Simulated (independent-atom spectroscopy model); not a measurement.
## X-ray reflectivity of NiO / Si

Model calculation of the specular X-ray reflectivity by Parratt recursion with Névot-Croce roughness and Henke factors; no beam divergence or background; θ is the grazing angle of incidence, not 2θ. Photon energy 8047.8 eV; layers from the top.

| layer | density (g/cm³) | thickness (nm) | roughness of its top (nm) |
| --- | --- | --- | --- |
| NiO | 5.89 | 4.33 | 0.58 |
| Si | 2.33 | substrate | 0.17 |

```
θ (°)  log₁₀ R
  0.1    -0.01
 0.15    -0.01
  0.2    -0.02
 0.25    -0.36
  0.3    -0.63
 0.35    -0.84
  0.4    -1.03
 0.45    -1.21
  0.5    -1.39
 0.55    -1.57
  0.6    -1.75
 0.65    -1.94
  0.7    -2.13
 0.75    -2.35
  0.8    -2.58
 0.85    -2.85
  0.9    -3.15
 0.95    -3.53
    1    -4.01
 1.05    -4.65
  1.1    -4.75
 1.15    -4.32
  1.2    -4.05
 1.25    -3.90
  1.3    -3.81
 1.35    -3.77
  1.4    -3.77
 1.45    -3.79
  1.5    -3.83
 1.55    -3.90
  1.6    -3.98
 1.65    -4.09
  1.7    -4.21
 1.75    -4.36
  1.8    -4.53
 1.85    -4.73
  1.9    -4.97
 1.95    -5.22
    2    -5.45
 2.05    -5.58
  2.1    -5.55
 2.15    -5.44
  2.2    -5.33
 2.25    -5.25
  2.3    -5.19
 2.35    -5.16
  2.4    -5.16
 2.45    -5.17
  2.5    -5.20
 2.55    -5.24
  2.6    -5.29
 2.65    -5.36
  2.7    -5.43
 2.75    -5.51
  2.8    -5.60
 2.85    -5.68
  2.9    -5.75
 2.95    -5.82
    3    -5.87
 3.05    -5.91
```

The reflectivity stays below one half from 0.25° on. Away from its ends the grid shows 2 minima deeper than 0.02 in log₁₀ R, and log₁₀ R is -5.9 at 3.05°.
